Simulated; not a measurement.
Interlayer sliding in a free bilayer taken from bulk TiSe₂ (CdI2 type): the upper half of the atoms below is shifted in the plane.

```xyz
6
Lattice="3.4810 0.0000 0.0000 1.7405 3.0147 0.0000 0.0000 0.0000 23.9798" Properties=species:S:1:pos:R:3 pbc="T T T"
Se     1.7405     1.0049     7.4560
Ti     0.0000     0.0000     9.0257
Se     3.4810     2.0098    10.5784
Se     1.7405     1.0049    13.4014
Ti     0.0000     0.0000    14.9541
Se     3.4810     2.0098    16.5238
```

In-plane vectors a = (3.481, 0.000) Å, b = (1.741, 3.015) Å, area 10.49 Å². The shift is s times the vector a + b (length 6.029 Å), so s = 1 restores the start. Atoms relax along the normal only. γ = [E(shift) − E(0)] / area.

All values below come from PBE-D3(BJ) (plane waves to 420 eV, PAW, scalar-relativistic). k mesh 15×15×1 (Γ-centred), Fermi-Dirac smearing 0.05 eV. E is the zero-smearing estimate. TiSe2 is run without spin polarisation. TiSe2 was relaxed with its symmetry unable to fall. γ is measured from zero shift. The last digit holds for this mesh only.

| s | γ (mJ/m²) |
|---|---|
| 0.000 | 0 |
| 0.083 | 44 |
| 0.167 | 122 |
| 0.250 | 170 |
| 0.333 | withheld |
| 0.417 | 171 |
| 0.500 | 136 |
| 0.583 | 96 |
| 0.667 | 81 |
| 0.750 | 84 |
| 0.833 | 72 |
| 0.917 | 32 |

### Question
Fit a Fourier form (three harmonics of 1 − cos and sin) to the given rows and predict γ at s = 0.333.

### Answer
Least squares on the 11 given rows: γ = (56.8)·[1 − cos(2πs)] + (43.4)·sin(2πs) + (30.0)·[1 − cos(4πs)] + (-16.5)·sin(4πs) + (12.0)·[1 − cos(6πs)], in mJ/m²; root-mean-square residual 2.2 mJ/m². At 0.333 the fit gives 182 mJ/m²; the calculation gives 183 mJ/m², so the interpolation is off by -1 (-0.5 %). 

(The slope of γ gives the shear force per area between the displaced halves; near zero shift its curvature is an elastic stiffness.)
